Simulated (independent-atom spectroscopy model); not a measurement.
**NaH₂S₂O₄: electron backscattering and penetration**

Material: NaH₂S₂O₄, density 1.971 g/cm³ (from a DFT-relaxed cell). Monte Carlo simulation with 6000 electron tracks, free-atom Dirac elastic cross sections and the Joy-Luo stopping power; no straggling, secondaries or channelling.

Beam tilt 30° from the normal.

```
beam (keV)  backscatter coefficient  mean exit energy / beam energy  depth holding 99 % of tracks (nm)  median deposition depth (nm)  radius holding 90 % of exits (nm)
        10                     0.17                            0.62                               1200                           450                                830
        15                     0.17                            0.60                               2500                           900                               1800
        25                     0.17                            0.60                               6100                          2200                               4200
```

Run: 1.2 s of CPU time on 1 thread of Intel(R) Xeon(R) Processor @ 2.60GHz (shared host), peak memory 0.87 GiB.
